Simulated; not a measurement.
# Is this W2Cl stable against decomposition?

Method: DFT PBE, scalar-relativistic, plane waves, PAW. All cells share a 420 eV cutoff and Γ-centred k meshes spaced at most about 0.3 Å⁻¹ (about 0.25 or finer for metals, 2π included). No spin polarisation.

Formation energies are uncorrected and refer to the elements' standard structures at the same level (Cl₂ as a molecule).

Temperature and zero-point effects are left out. No dispersion correction is applied, so the spacing and binding between layers, chains or molecules are poorly described (WCl2 Cmce). These runs have no spin–orbit coupling, which can matter for W. In W2Cl Fm-3m an odd number of electrons in the primitive cell allows no gap without spin; a larger cell or a magnetic state could open one. A magnetic state wasn't ruled out in cells without spin, among them W2Cl Fm-3m.

The competitors are the elements and 4 reference phases of this chemical system (from databases or known types: WCl2, WCl4, WCl5, WCl6), relaxed at the same level; other known phases may be missing.

The candidate was reached from: NbH2 type (Fm-3m).

```cif
data_structure
_symmetry_space_group_name_H-M 'Fm-3m'
_symmetry_Int_Tables_number 225
_cell_length_a 5.8021
_cell_length_b 5.8021
_cell_length_c 5.8021
_cell_angle_alpha 90.000
_cell_angle_beta 90.000
_cell_angle_gamma 90.000
_cell_volume 195.32
loop_
_atom_site_label
_atom_site_type_symbol
_atom_site_symmetry_multiplicity
_atom_site_Wyckoff_symbol
_atom_site_fract_x
_atom_site_fract_y
_atom_site_fract_z
_atom_site_occupancy
W1 W 8 c 0.25000 0.75000 0.75000 1
Cl1 Cl 4 a 0.00000 0.00000 0.00000 1
```

The lowest competing mixture at this composition:

| phase | space group | source | share of atoms | ΔE_f (eV/atom) |
| --- | --- | --- | --- | --- |
| W | - | element | 0.5000 | 0.000 |
| WCl2 | Cmce (No. 64) | Materials Project | 0.5000 | -0.778 |

Question: What are the hull's energy here, the candidate's formation energy and its margin?

Answer: The hull lies at -0.389 eV/atom, the weighted sum of the last column. The candidate has 1.924 eV/atom, which is 2.31 eV/atom above it. The candidate matches no cell in the subsets of the Crystallography Open Database and the Materials Project at hand. A phase this far over the hull is unlikely to be made. It has the anti-fluorite type.
